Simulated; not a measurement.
With DFT-PBE with PAW potentials, Ti2N in the anti-anatase structure (I4_1/amd) relaxes to a = 4.146 Å, c = 8.874 Å. N has 6 nearest neighbours from 2.05 Å (octahedral). Its formation energy from the elements is -1.30 eV/atom, with no fitted shifts.

Electronic character: metallic (no gap).

The bulk modulus is 176 GPa. The highest mode at Γ lies at 623 cm⁻¹. Bader charges are Ti +0.99, N -1.98 e.

The workflow started from a Materials Project entry (that database holds measured and hypothetical structures alike); the Crystallography Open Database files this formula in space group No. 141, but the cells were not matched. Whether it is the stable phase at ambient conditions was not checked. The cell was relaxed with PBE under the symmetry of its start; of distortions, only those at the zone centre were tested. No spin polarisation was allowed. As this level gives no gap, phonon frequencies hold no LO–TO term and depend on the k-mesh and smearing (Fermi–Dirac, 0.1 eV here). The references are the lowest solids computed at this level, not always the standard phases (solids in place of the gases).

Potentials: the later of the program's two PAW sets.
